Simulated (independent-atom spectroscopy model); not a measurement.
## TbHg: ion backscattering

Material: TbHg, density 11.883 g/cm³ (from a cell in the Crystallography Open Database). Simulated ion backscattering from a thin film (Rutherford cross sections with L'Ecuyer screening, mean atomic weights, no energy loss or resonances); ideal resolution, and atoms about as light as the ion give no peak.

Conditions: 0.3 MeV ¹H ions, scattering angle 170°.

| energy (keV) | assignment | relative intensity | kinematic factor | cross section (b/sr) |
| --- | --- | --- | --- | --- |
| 292.5 | Tb | 67.0 | 0.9752 | 59.1 |
| 294.1 | Hg | 100.0 | 0.9803 | 88.3 |

Question: How do the shares of the listed intensity compare with the atomic fractions?

Answer: Hg: 59.9 % of the intensity, 50.0 % of the atoms; Tb: 40.1 % of the intensity, 50.0 % of the atoms. The Rutherford cross section grows roughly as Z².
